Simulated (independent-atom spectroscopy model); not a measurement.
# X-ray reflectivity of GaN / CeO₂ / Al₂O₃

Simulated: specular X-ray reflectivity by Parratt recursion with Névot-Croce roughness and Henke factors; no beam divergence or background; θ is the grazing angle of incidence, not 2θ. Photon energy 10000 eV; layers from the top.

| layer | density (g/cm³) | thickness (nm) | roughness of its top (nm) |
| --- | --- | --- | --- |
| GaN | 5.32 | 47 | 0.12 |
| CeO₂ | 6.9 | 5.5 | 0.21 |
| Al₂O₃ | 3.95 | substrate | 0.85 |

```csv
θ (°),log₁₀ R
0.07,0.00
0.09,-0.01
0.11,-0.01
0.13,-0.01
0.15,-0.01
0.17,-0.01
0.19,-0.02
0.21,-0.02
0.23,-0.04
0.25,-0.24
0.27,-0.48
0.29,-0.77
0.31,-1.08
0.33,-1.21
0.35,-1.10
0.37,-2.98
0.39,-1.30
0.41,-1.70
0.43,-2.37
0.45,-1.61
0.47,-2.11
0.49,-2.64
0.51,-1.94
0.53,-2.32
0.55,-3.00
0.57,-2.30
0.59,-2.48
0.61,-3.04
0.63,-2.70
0.65,-2.70
0.67,-2.94
0.69,-3.01
0.71,-3.02
0.73,-2.95
0.75,-3.03
0.77,-3.38
0.79,-3.15
0.81,-3.00
0.83,-3.40
0.85,-3.56
0.87,-3.09
0.89,-3.24
0.91,-4.01
0.93,-3.36
0.95,-3.20
0.97,-3.73
0.99,-3.86
1.01,-3.33
1.03,-3.49
1.05,-4.24
```

The reflectivity stays below one half from 0.27° on. Away from its ends the grid shows 11 minima deeper than 0.02 in log₁₀ R, and log₁₀ R is -4.2 at 1.05°. Above the critical angle this step would barely resolve the fastest fringes.
